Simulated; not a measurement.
Computed properties of CaO

CaO:
```yaml
crystal:
  lattice:
    - [2.88812, 0.00000, 0.00000]
    - [0.00000, 2.88812, 0.00000]
    - [0.00000, 0.00000, 2.88812]
  atoms:
    - { symbol: Ca, position: [0.00000, 0.00000, 0.00000] }
    - { symbol: O, position: [0.50000, 0.50000, 0.50000] }
```

Space group Pm-3m (No. 221), CsCl type; conventional cell a = 2.888 Å, b = 2.888 Å, c = 2.888 Å, α = 90.00°, β = 90.00°, γ = 90.00°.

Method: PBEsol (plane waves, PAW). The cell and atoms are relaxed at this level. Other levels are named where they apply.

Cell and energy:

* **Volume per atom**: 12.05 Å³
* **Density**: 3.87 g/cm³
* **Formation energy from the elements (no fitted shifts)**: -2549 meV/atom

Electronic structure:

- Band gap: 2.69 eV (indirect)
- Valence-band maximum: at M
- Conduction-band minimum: at Γ
- Smallest direct gap on the standard path: 3.00 eV
- Electron effective mass, band 1 of 2 at the edge: 2.1 along [100], 0.90 along [110], 0.57 along [111] (mₑ)
- Electron effective mass, band 2 of 2 at the edge: 0.33 along [100], 0.42 along [110], 0.57 along [111] (mₑ)
- Hole effective mass: 0.31, 1.8, 1.8 mₑ (principal values)
- HSE06 gap on the PBEsol cell: 4.48 eV

Mechanics:

* **Bulk modulus (Birch–Murnaghan fit)**: 118 GPa
* **Pressure derivative B′**: 4.4
* **Elastic constants (relaxed ions, GPa)**: C11 = 381, C12 = -12.8, C44 = -8.0
* **Mechanical stability**: unstable (C has a negative eigenvalue)

Dielectric response:

* **Electronic dielectric constant ε∞ (DFPT)**: 4.58
* **Static dielectric constant ε0 (ions relaxed, cell fixed)**: 68.2
* **Born charges (a third of the trace)**: Ca +2.55, O -2.55 e

Phonons:

- Highest zone-centre frequency (without LO–TO term) = 135 cm^-1
- Zone-centre stability = no imaginary mode at Γ
- Dynamical stability on the path = unstable, down to 136i cm⁻¹

This is a known high-pressure phase of the composition, computed here at zero pressure and temperature. The cell was relaxed with PBEsol under the symmetry of its start. The references are the lowest solids computed at this level, not always the standard phases (solids in place of the gases).

Potentials: the earlier of the program's two PAW sets. The files were generated under PBE; for other functionals the program regenerates the frozen cores, and for LDA and PBEsol the local potential too.
